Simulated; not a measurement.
Problem. Free-standing sheets of BaTe, square layer and As2Se3, Bi2Te3-type layer are relaxed with the unnamed program at the r²SCAN+D4 level (PAW), and their levels computed with HSE06. Aligned at the vacuum level, what band offsets and what type of junction result?

Solution. BaTe: VBM -4.74, CBM -2.25 eV; As2Se3: VBM -5.63, CBM -4.48 eV. Valence offset 0.89 eV (BaTe higher), conduction offset 2.22 eV (As2Se3 lower): type II (staggered).

Natural alignment of Kohn–Sham levels: no interface dipole, strain or quasiparticle shift.

All cells were relaxed under the symmetry of their starts (and spin orders); stability against distortions was not tested throughout. Spin–orbit coupling is left out wherever it is not named. Constructed layers (a layer type filled with these elements): BaTe, square layer; As2Se3, Bi2Te3-type layer.

Potentials: the later of the program's two PAW sets.

Edges and masses are those of Kohn–Sham bands, whose gap is no quasiparticle gap.
